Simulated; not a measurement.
A plane-wave DFT run (scalar-relativistic PAW potentials unless the input names others): input and command.

```yaml
crystal:
  lattice:
    - [2.7362386002, 0.0, 0.0]
    - [0.0, 2.7362386002, 0.0]
    - [0.0, 0.0, 8.4668342115]
  atoms:
    - { symbol: Ag, position: [0.0, 0.0, -0.0052297607] }
    - { symbol: Ag, position: [0.5, 0.5, 0.25] }
    - { symbol: Ag, position: [0.0, 0.0, 0.5052297607] }
    - { symbol: Ir, position: [0.5, 0.5, 0.75] }
basis:
  ecutwfc: 420
kpoints:
  mp_grid: { grid: [12, 12, 6] }
hamiltonian:
  xc: pbesol
scf:
  occupations: { method: fixed }
  max_iter: 75
output:
  forces: true
  eigenvalues: true
  stress: true
```

```bash
dft run input.yaml --threads 2 --pin off --max-ram 5120MiB --backend cpu --events-out ev --progress --plain --runs-dir out
```

Abridged log:
```
Basis set: ecut = 420 eV, 1265 PW (Γ), exchange–correlation on 40×40×120 points (8 copies of the dense FFT grid, shifted against one another)
Bands: 45, of which v1, the nominal top of the filled ones, is band 37 counted from 1 (36 counted from 0)
Symmetry: 16 space group operations
k-points: 112 of 864
SCF iter   1: F=—  HF=-34363.659534 eV  |F-HF|=—  |Δ(HF+E_count)|=         —  Δρ=2.93e-2  dr2=1.82e0  ethr=1.77e-3  ⟨swp⟩=4.0  Hψ=13981  notcnv=0  defer=614
SCF iter   2: F=—  HF=-34363.558766 eV  |F-HF|=—  |Δ(HF+E_count)|=   1.01e-1  Δρ=1.94e-2  dr2=8.72e-1  ethr=1.77e-3  ⟨swp⟩=2.0  Hψ=6181  notcnv=0  defer=654
SCF iter   3: F=—  HF=-34363.498708 eV  |F-HF|=—  |Δ(HF+E_count)|=   6.01e-2  Δρ=8.21e-3  dr2=3.98e-2  ethr=1.18e-3  ⟨swp⟩=1.8  Hψ=5608  notcnv=0  defer=534
SCF iter   4: F=—  HF=-34363.493083 eV  |F-HF|=—  |Δ(HF+E_count)|=   5.62e-3  Δρ=2.41e-3  dr2=2.76e-3  ethr=5.37e-5  ⟨swp⟩=1.7  Hψ=5379  notcnv=0  defer=660
SCF iter   5: F=—  HF=-34363.492751 eV  |F-HF|=—  |Δ(HF+E_count)|=   3.32e-4  Δρ=9.83e-4  dr2=1.43e-3  ethr=3.73e-6  ⟨swp⟩=1.9  Hψ=4941  notcnv=0  defer=656
SCF iter   6: F=—  HF=-34363.492654 eV  |F-HF|=—  |Δ(HF+E_count)|=   9.70e-5  Δρ=4.04e-4  dr2=1.23e-4  ethr=1.94e-6  ⟨swp⟩=1.0  Hψ=4770  notcnv=0  defer=270
SCF iter   7: F=—  HF=-34363.492719 eV  |F-HF|=—  |Δ(HF+E_count)|=   6.49e-5  Δρ=1.16e-3  dr2=4.79e-4  ethr=1.66e-7  ⟨swp⟩=2.0  Hψ=6092  notcnv=0  defer=270
SCF iter   8: F=—  HF=-34363.492673 eV  |F-HF|=—  |Δ(HF+E_count)|=   4.63e-5  Δρ=4.63e-4  dr2=4.80e-4  ethr=1.66e-7  ⟨swp⟩=1.0  Hψ=4770  notcnv=0  defer=270
   ...
SCF iter  68: F=—  HF=-34363.492668 eV  |F-HF|=—  |Δ(HF+E_count)|=   3.34e-5  Δρ=3.61e-4  dr2=1.86e-4  ethr=1.13e-7  ⟨swp⟩=1.1  Hψ=4787  notcnv=0  defer=270
SCF iter  69: F=—  HF=-34363.492694 eV  |F-HF|=—  |Δ(HF+E_count)|=   2.55e-5  Δρ=4.74e-4  dr2=6.04e-4  ethr=1.13e-7  ⟨swp⟩=2.0  Hψ=5545  notcnv=0  defer=270  recentre
SCF iter  70: F=—  HF=-34363.492669 eV  |F-HF|=—  |Δ(HF+E_count)|=   2.51e-5  Δρ=3.66e-4  dr2=3.07e-4  ethr=1.13e-7  ⟨swp⟩=1.0  Hψ=4819  notcnv=0  defer=270
SCF iter  71: F=—  HF=-34363.492658 eV  |F-HF|=—  |Δ(HF+E_count)|=   1.10e-5  Δρ=2.72e-4  dr2=9.28e-5  ethr=1.13e-7  ⟨swp⟩=1.0  Hψ=4791  notcnv=0  defer=270
SCF iter  72: F=—  HF=-34363.492661 eV  |F-HF|=—  |Δ(HF+E_count)|=   3.28e-6  Δρ=3.20e-4  dr2=2.24e-4  ethr=1.13e-7  ⟨swp⟩=1.0  Hψ=4782  notcnv=0  defer=270  recentre
SCF iter  73: F=—  HF=-34363.492663 eV  |F-HF|=—  |Δ(HF+E_count)|=   1.92e-6  Δρ=3.33e-4  dr2=2.43e-4  ethr=1.13e-7  ⟨swp⟩=6.9  Hψ=16809  notcnv=0
SCF iter  74: F=—  HF=-34363.492665 eV  |F-HF|=—  |Δ(HF+E_count)|=   1.84e-6  Δρ=6.55e-4  dr2=6.14e-4  ethr=1.13e-7  ⟨swp⟩=2.7  Hψ=12570  notcnv=0  recentre
SCF iter  75: F=—  HF=-34363.492662 eV  |F-HF|=—  |Δ(HF+E_count)|=   2.35e-6  Δρ=6.51e-4  dr2=5.79e-4  ethr=1.13e-7  ⟨swp⟩=1.0  Hψ=10258  notcnv=0
Error: did not converge after 75 iterations: dr2 = 5.79e-4 (threshold 1.00e-7), under the density mixer `msr1`, which `scf.mixing.algorithm: auto` chose by the deck's other keys (type `scf.mixing.algorithm: msr1` to keep it); at k-index 1, counted from 0 in this SCF's own list of k-points, the highest band that the last eigensolve's fill by count filled, 19.049246 eV, and the lowest that it left empty, 19.049246 eV, lay 1.680e-12 eV apart, the closest at any k-point: where those lie closer than the levels still move from one iteration to the next, and no symmetry of the run holds them equal, s ...
```

Task: Find the fault.

Result: The fault is fixed occupations on a metal: they fill the same number of bands at every k-point, while the true filling differs from point to point (scf.occupations: {"method": "gaussian", "width": 0.1} → {"method": "fixed"}, the first being the value of the sound run). Setting it back cures it. The run stopped without converging. A reference run on usual settings, whose relaxation ended at this geometry, converged, and the end of its own relaxation has pressure 0.01 GPa, largest force 0.000 eV/Å, no gap on the mesh.

The run took 35 s on 2 threads of Intel(R) Xeon(R) Platinum 8488C (Sapphire Rapids) (shared host), peak memory 0.52 GiB.